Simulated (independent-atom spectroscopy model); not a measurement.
Calculated for a thin film: kinematic factor at the mean atomic weight, Rutherford cross section in the laboratory frame with L'Ecuyer screening, area = atoms × cross section. Energy loss, isotope splitting and nuclear resonances are left out, resolution is ideal, and atoms about as light as the ion give no peak. Conditions: 0.1 MeV ¹H ions, scattering angle 165°.

Question: Which composition gives this spectrum?

```tsv
energy (keV)	relative intensity
78.0	37.3
88.0	32.6
90.6	28.7
94.0	59.4
95.6	100.0
```

In this model the signal per atom, relative to the largest, is 0.0466 for the peak at 78.0, 0.163 for the peak at 88.0, 0.287 for the peak at 90.6, 0.594 for the peak at 94.0, 1.00 for the peak at 95.6.

A. Sr₂CaCu₂P₃O₈
B. Sr₂Ca₂CuP₄O₇
C. SrCaCuP₂O₈
D. Sr₂Ca₂CuP₂O₉

Answer: C. Assignments: 78.0 O, 88.0 P, 90.6 Ca, 94.0 Cu, 95.6 Sr. Intensity over signal per atom gives O 37.3/0.0466 ≈ 800, P 32.6/0.163 ≈ 200, Ca 28.7/0.287 ≈ 100, Cu 59.4/0.594 ≈ 100, Sr 100.0/1.00 ≈ 100, in the ratio 8 : 2 : 1 : 1 : 1.
